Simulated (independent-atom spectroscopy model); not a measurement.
Calculated for a thin film: kinematic factor at the mean atomic weight, Rutherford cross section in the laboratory frame with L'Ecuyer screening, area = atoms × cross section. Energy loss, isotope splitting and nuclear resonances are left out, resolution is ideal, and atoms about as light as the ion give no peak. Conditions: 2 MeV ⁷Li ions, scattering angle 120°.

Q: Which composition gives this spectrum?

```
energy (keV)  relative intensity
        1447                13.1
        1641               100.0
        1719                70.7
```

In this model the signal per atom, relative to the largest, is 0.277 for the peak at 1447, 0.653 for the peak at 1641, 1.00 for the peak at 1719.

A. La₁₂Zn₂Pd₁₁
B. LaZnPd
C. La₆Zn₄Pd₁₃
D. La₃Zn₄Pd₄

A: C. Assignments: 1447 Zn, 1641 Pd, 1719 La. Intensity over signal per atom gives Zn 13.1/0.277 ≈ 47, Pd 100.0/0.653 ≈ 150, La 70.7/1.00 ≈ 71, in the ratio 4 : 13 : 6.
